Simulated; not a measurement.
**Data sheet: ZrO2 (DFT)**

ZrO₂:
```
CELL_PARAMETERS angstrom
      5.32449     0.00000     0.00000
      0.00000     5.09835     0.00000
      0.00000     0.00000     5.12774
ATOMIC_POSITIONS crystal
  Zr 0.03046 0.73430 0.74998
  Zr 0.96954 0.26570 0.24998
  Zr 0.46954 0.73430 0.24998
  Zr 0.53046 0.26570 0.74998
  O  0.22559 0.46561 0.50163
  O  0.77441 0.53439 0.00163
  O  0.27441 0.46561 0.00163
  O  0.72559 0.53439 0.50163
  O  0.36439 0.93516 0.60440
  O  0.63561 0.06484 0.10440
  O  0.13561 0.93516 0.10440
  O  0.86439 0.06484 0.60440
```

Space group Pca2_1 (No. 29); conventional cell a = 5.324 Å, b = 5.098 Å, c = 5.128 Å, α = β = γ = 90.00°.

Method: PBE in a plane-wave PAW code. Geometry: relaxed at this level of theory. Other levels are named where they apply.

**Cell and energy**

```
Quantity                                                       Value
-----------------------------------------------------  -------------
Volume per atom                                             11.60 Å³
Density                                                   5.88 g/cm³
Formation energy from the elements (no fitted shifts)  -3.38 eV/atom
```

**Electronic structure**

```
Quantity                                                                                                                       Value
----------------------------------------  ------------------------------------------------------------------------------------------
Band gap                                                                                                          3.86 eV (indirect)
Valence-band maximum                                                                                                            at Γ
Conduction-band minimum                   off the standard path, at k = (0.266, 0.417, 0.380) in fractions of the reciprocal vectors
Smallest direct gap on the standard path                                                                                     3.99 eV
Electron effective mass                                                                          1.3, 2.2, 3.4 mₑ (principal values)
Hole effective mass                                                                                    1.0 along x, 2.0 along z (mₑ)
Gap with spin–orbit coupling                                                                                                 3.84 eV
```

**Mechanics**

```
Property                              Value
----------------------------------  -------
Bulk modulus (Birch–Murnaghan fit)  177 GPa
Pressure derivative B′                  4.0
```

The cell was relaxed with PBE under the symmetry of its start. No spin polarisation was allowed. The references are the lowest solids computed at this level, not always the standard phases (solids in place of the gases). Spin–orbit coupling is left out wherever it is not named.

Potentials: the earlier of the program's two PAW sets.
